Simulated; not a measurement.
CuCl (zinc blende) was relaxed and computed twice (plane waves, PAW), once with HSE06 and once with LDA.

|  | run 1 | run 2 |
|---|---|---|
| cell | a = 5.207 Å, b = 5.207 Å, c = 5.207 Å, α = 90.00°, β = 90.00°, γ = 90.00° | a = b = c = 5.449 Å, α = β = γ = 90.00° |
| gap (eV) | 0.64 | 2.33 |
| B₀ by P(V) fit (GPa) | 74.4 | 46.2 |

Q: Which run used which functional?

A: Run 1 is LDA, run 2 is HSE06.

All cells were relaxed under the symmetry of their starts (and spin orders); stability against distortions was not tested throughout. Rows with no word on spin ran without spin polarisation.

Potentials: the earlier of the program's two PAW sets. The files were generated under PBE; for other functionals the program regenerates the frozen cores, and for LDA and PBEsol the local potential too.

The program is a plane-wave DFT code.
